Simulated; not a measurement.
A starting guess for MoSe₂:

```
CELL_PARAMETERS angstrom
      0.00000     3.14251     3.14251
      3.14251     0.00000     3.14251
      3.14251     3.14251     0.00000
ATOMIC_POSITIONS crystal
  Mo 0.00000 0.00000 0.00000
  Se 0.25000 0.25000 0.25000
  Se 0.75000 0.75000 0.75000
```

Q: What pressure does the unnamed program at the PBE level (PAW) find here?

A: -4.7 GPa.

Q: Cell and atoms are relaxed under the start's symmetry. What changes?

A: The volume shrinks by 4.5 % and the energy changes by -14 meV/atom; space group Fm-3m. Structure at the end of this first relaxation, on a coarse k-mesh:
```
CELL_PARAMETERS angstrom
      0.00000     3.09515     3.09515
      3.09515     0.00000     3.09515
      3.09515     3.09515     0.00000
ATOMIC_POSITIONS crystal
  Mo 0.00000 0.00000 0.00000
  Se 0.25000 0.25000 0.25000
  Se 0.75000 0.75000 0.75000
```

A made-up cell: these elements were put on the sites of a structure type; neither database checked (COD, Materials Project) lists it. It is not the phase usual at ambient conditions (space group No. 194). The cell was relaxed with PBE under the symmetry of its start; its stability against distortions is not shown here. The run is not spin-polarised.

Potentials: the later of the program's two PAW sets.
